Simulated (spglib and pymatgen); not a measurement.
**TaSe$_{2}$: one structure**

```yaml
crystal:
  lattice:
    - [3.50985, 0.00000, 0.00000]
    - [-1.75492, 3.03962, 0.00000]
    - [0.00000, 0.00000, 6.59960]
  atoms:
    - { symbol: Ta, position: [0.00000, 0.00000, 0.00000] }
    - { symbol: Se, position: [0.66667, 0.33333, 0.75339] }
    - { symbol: Se, position: [0.33333, 0.66667, 0.24661] }
```

Task: Compute the reciprocal basis b1, b2, b3 (a_i·b_j = 2π δ_ij).

Result: rows in 1/Å:
```
1.7902  1.0335  0.0000
0.0000  2.0671  0.0000
0.0000  0.0000  0.9521
```

Zone volume 3.523 Å⁻³.

Task: How many irreducible k-points remain of a Γ-centred 14×14×7 mesh, with time reversal?

Result: 144 of 1372.

Task: Give a standard band path and its points in this reciprocal basis.

Result: Several could match; the one computed here: the path of Hinuma et al. (seekpath, lattice type hP2): Γ–M, M–K, K–Γ, Γ–A, A–L, L–H, H–A, L–M, H–K.

```
point      k1      k2      k3
-----  ------  ------  ------
Γ      0.0000  0.0000  0.0000
M      0.5000  0.0000  0.0000
K      0.3333  0.3333  0.0000
A      0.0000  0.0000  0.5000
L      0.5000  0.0000  0.5000
H      0.3333  0.3333  0.5000
```

Structure: Materials Project mp-11324, relaxed with DFT. Worked out with spglib and pymatgen to 0.01 Å.
